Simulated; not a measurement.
Given:

ZrO2:
```yaml
crystal:
  lattice:
    - [5.32449, 0.00000, 0.00000]
    - [0.00000, 5.09835, 0.00000]
    - [0.00000, 0.00000, 5.12774]
  atoms:
    - { symbol: Zr, position: [0.03046, 0.73430, 0.74998] }
    - { symbol: Zr, position: [0.96954, 0.26570, 0.24998] }
    - { symbol: Zr, position: [0.46954, 0.73430, 0.24998] }
    - { symbol: Zr, position: [0.53046, 0.26570, 0.74998] }
    - { symbol: O, position: [0.22559, 0.46561, 0.50163] }
    - { symbol: O, position: [0.77441, 0.53439, 0.00163] }
    - { symbol: O, position: [0.27441, 0.46561, 0.00163] }
    - { symbol: O, position: [0.72559, 0.53439, 0.50163] }
    - { symbol: O, position: [0.36439, 0.93516, 0.60440] }
    - { symbol: O, position: [0.63561, 0.06484, 0.10440] }
    - { symbol: O, position: [0.13561, 0.93516, 0.10440] }
    - { symbol: O, position: [0.86439, 0.06484, 0.60440] }
```

This is the PBE-relaxed structure. Cartesian axes are those of the cell as given.

**Question.** All from the unnamed program at the PBE level (PAW), unless another level is named. Estimate the hole effective mass.

**Answer.** 1.0 along x, 2.0 along z (mₑ).

**Question.** What about the smallest direct gap on the standard path?

**Answer.** 3.99 eV.

**Question.** Give the formation energy from the elements (no fitted shifts).

**Answer.** -3.38 eV/atom.

**Question.** Next, the band gap?

**Answer.** 3.86 eV (indirect).

**Question.** Give the valence-band maximum.

**Answer.** at Γ.

Space group Pca2_1. Symmetry was held in the PBE relaxation. The run is not spin-polarised. The references are the lowest solids computed at this level, not always the standard phases (solids in place of the gases). Spin–orbit coupling is left out wherever it is not named.

Potentials: the earlier of the program's two PAW sets.
